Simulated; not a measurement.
## VTePbO$_{3}$ in the program, settings compared

input.yaml:

```yaml
crystal:
  lattice:
    - [4.341656, 0.039523, 0.038695]
    - [0.039523, 4.374244, -0.000448]
    - [0.047308, -0.000548, 5.389121]
  atoms:
    - { symbol: Pb, position: [0.00576, 0.011878, 0.990077] }
    - { symbol: V, position: [0.509572, 0.541908, 0.560845], spin: 1.3 }
    - { symbol: O, position: [0.507738, 0.530704, 0.211667] }
    - { symbol: O, position: [0.497174, 0.978368, 0.678108] }
    - { symbol: O, position: [0.012894, 0.491018, 0.686277] }
    - { symbol: Te, position: [0.086836, 0.877742, 0.517752] }
kpoints:
  mp_grid: { grid: [4, 4, 4], shift: [0.0, 0.5, 0.0] }
magnetization:
  spin_polarized: true
scf:
  occupations: { method: fermi_dirac }
hamiltonian:
  pseudopotentials: { kind: paw }
  xc: r2scan
  hubbard:
    projectors: all-electron-ortho-atomic
    sites: [{ species: V, l: d, u_eff: 1.66 }]
    double_counting: amf
total_charge: -1
basis:
  ecutwfc: 500
output:
  forces: true
  stress: true
  eigenvalues: true
```

Launch command:

```bash
dft run input.yaml --threads 1 --pin off --max-ram 2560MiB --backend cpu --events-out ev --progress --plain --runs-dir out
```

Origin of the cell: a cell with a point defect, so it need not be a known compound.

The smearing width isn't typed, so it takes its default of 0.1 eV.

Output of this run (shortened):

```
SCF iter   1: F=—  HF=-23524.714895 eV  Δρ=9.02e-2  dr2=3.25e1  dr2_τ=2.05e-1  dr2_m=5.75e-1  M=2.271 μB ∫|m|=2.342 μB
SCF iter   2: F=—  HF=-23522.897772 eV  Δρ=4.94e-2  dr2=5.02e0  dr2_τ=1.81e-1  dr2_m=3.20e-1  M=1.411 μB ∫|m|=1.578 μB  κ⁻¹=1.0e0(r=1)
SCF iter   3: F=—  HF=-23522.925231 eV  Δρ=2.21e-2  dr2=2.10e0  dr2_τ=1.75e-2  dr2_m=6.62e-2  M=2.068 μB ∫|m|=2.186 μB  κ⁻¹=1.7e-3(r=2)
SCF iter   4: F=—  HF=-23522.843419 eV  Δρ=1.05e-2  dr2=2.24e-1  dr2_τ=8.11e-3  dr2_m=1.35e-2  M=1.943 μB ∫|m|=2.091 μB  κ⁻¹=1.0e-3(r=3)
SCF iter   5: F=—  HF=-23522.986437 eV  Δρ=6.98e-3  dr2=9.55e-2  dr2_τ=1.16e-3  dr2_m=8.84e-3  M=1.997 μB ∫|m|=2.133 μB  κ⁻¹=7.6e-4(r=4)
[… 17 lines left out …]
SCF iter  23: F=—  HF=-23523.233589 eV  Δρ=2.10e-5  dr2=4.73e-7  dr2_τ=9.61e-9  dr2_m=3.69e-8  M=1.917 μB ∫|m|=2.066 μB  κ⁻¹=2.8e-3(r=8)
SCF iter  24: F=—  HF=-23523.233594 eV  Δρ=1.48e-5  dr2=2.84e-7  dr2_τ=4.64e-9  dr2_m=1.75e-8  M=1.914 μB ∫|m|=2.063 μB  κ⁻¹=1.3e-3(r=8)
SCF iter  25: F=—  HF=-23523.233596 eV  Δρ=1.01e-5  dr2=1.31e-7  dr2_τ=2.18e-9  dr2_m=8.59e-9  M=1.912 μB ∫|m|=2.062 μB  κ⁻¹=1.4e-3(r=8)
SCF iter  26: F=—  HF=-23523.233597 eV  Δρ=6.53e-6  dr2=4.69e-8  dr2_τ=1.19e-9  dr2_m=5.18e-9  M=1.911 μB ∫|m|=2.061 μB  κ⁻¹=1.9e-3(r=8)
SCF iter  27: F=-23523.233597 eV  HF=-23523.233597 eV  Δρ=4.31e-6  dr2=2.35e-8  dr2_τ=4.70e-10  dr2_m=1.57e-9  M=1.911 μB ∫|m|=2.060 μB
SCF 1 converged in 27 iterations: F = -23523.233597 eV  dr2 = 2.35e-8
this state was not tested for a lower state beside it, because the mixer in use, unlike msr1, does not test its closes by its own steps (another_mixer; see scf.mixing.algorithm and scf.lower_state_search)
SCF converged after 27 iterations
Magnetization: 1.9105 μB (31.9553 up, 30.0447 down)
Absolute magnetization: 2.0610 μB (∫|ρ↑−ρ↓|, with the PAW one-centre terms)
Spin contamination: 0.1812 ħ² per cell (⟨S²⟩ above its minimum at these occupations)
Per-site moments (μB) at R_I (Å): [(0.006562, 1.084201), (1.332024, 0.776584), (0.014975, 0.776584), (0.037796, 0.829353), (0.036707, 0.804065), (-0.007829, 0.804065)]
Free energy (F): -23523.233597 eV
Harris-Foulkes:  -23523.233597 eV  (|F-HF|=6.82e-8)
Internal energy: -23523.143129 eV  (E = F + TS)
E sigma→0 (E₀):  -23523.188363 eV
Entropy (-TS):   -0.090468 eV (-15.078 meV/atom)
Fermi energy:    10.675341 eV
--- Per-component energies (eV) ---
  E_band       = -570.921984
  E_kinetic    = 1353.133984
  E_local      = -5195.559829  (includes V_loc(G=0)·N_el)
  E_nonlocal   = 146.997083
  E_hartree    = 2450.898528
  E_xc         = -680.806884
  E_vxc        = -773.760554  (∫ρ·V_xc dr)
  E_hubbard    = -0.554570  (on-site DFT+U / exact-exchange correction)
  E_vhub       = -1.109120  (the Hubbard potential's part of the band-sum identity)
  E_paw        = -16724.893351  (= ΣΔE_a)
  E_vpaw       = -1053.996598  (= ΣTr[D̂ρ^β])
  E_aug_tail   = 0.003161  (compensation charges beyond the density's cutoff)
  E_vtau       = 51.575801  (kinetic-family band-sum trace: ∫τ·v_τ [+ j·A + Jᵃ·Aᵃ] dr)
[… 10 lines left out …]
  atom   3  O      0.754894    -0.716867     0.259642
  atom   4  O      1.496335     1.082573     1.275701
  atom   5  O     -0.396402    -2.149514     1.284789
  atom   6  Te    -2.434778     2.615394    -4.002069
  max |Σ_I F_I| component: 9.09e-5 eV/Å
--- Stress (GPa, compression-positive) ---
        9.752537      -2.671137      -1.156572
       -2.671582       9.535734       2.083254
       -1.156739       2.082766      14.776205
  P = ⅓ Tr σ = 11.3548 GPa (113.548 kbar)
Occupation matrices written to <dir>
```

The same input was run again with these changes:

1. `hamiltonian.pseudopotentials` { kind: paw } → { kind: nc, accuracy: standard }; `scf.n_extra_bands` default → 32; `hamiltonian.hubbard` { projectors: all-electron-ortho-atomic, sites: [{ species: V, l: d, u_eff: 1.66 }], double_counting: amf } → { sites: [{ species: V, l: d, u_eff: 5.0 }], double_counting: amf }
2. `scf.algorithm` default → density_mixing; `scf.occupations.method` fermi_dirac → methfessel_paxton; `scf.occupations.width` default → 0.001
3. `scf.mixing.algorithm` default → msr1; `scf.mixing.beta` default → 0.05; `scf.mixing.ndim` default → 2; `hamiltonian.pseudopotentials` { kind: paw } → { kind: nc, accuracy: standard }; `basis.xc_grid` default → 1
4. `kpoints.mp_grid.grid` [4, 4, 4] → [0, 4, 4]; `scf.max_iter` default → 50

| run | end | SCF iterations | P (GPa) | max force component (eV/Å) | gap on mesh (eV) | moment (μB) | ΔE(σ→0) (meV/atom) |
| --- | --- | --- | --- | --- | --- | --- | --- |
| base | converged | 27 | – | 4.002 | none | 1.91 | 0 |
| 1 | converged | 49 | – | 4.173 | none | 1.20 | – |
| 2 | converged | 23 | – | 4.028 | none | 1.88 | -0.01 |
| 3 | converged | 67 | – | 4.780 | none | 1.67 | – |
| 4 | input refused | 0 | – | – | – | – | – |

Energies are compared only where functional, datasets, charge and starting cell are the same.

Caveats of the base run: charged cell with a uniform background, whose pressure depends on convention; no spin-orbit coupling, though heavy elements are present; one start, so the magnetic state may not be the lowest; the k mesh is coarse if the cell is a metal.

Run 1: the cutoff lies below the datasets' advice; the norm-conserving files were made for PBE, not for this functional.
Run 3: the cutoff lies below the datasets' advice; the forces don't sum to zero within the tolerance; the norm-conserving files were made for PBE, not for this functional.

The base run ran for 46 s on 1 thread of AMD EPYC 9R45 96-Core Processor (Zen 5) (shared host), peak memory 0.83 GiB, from the program's own first density.
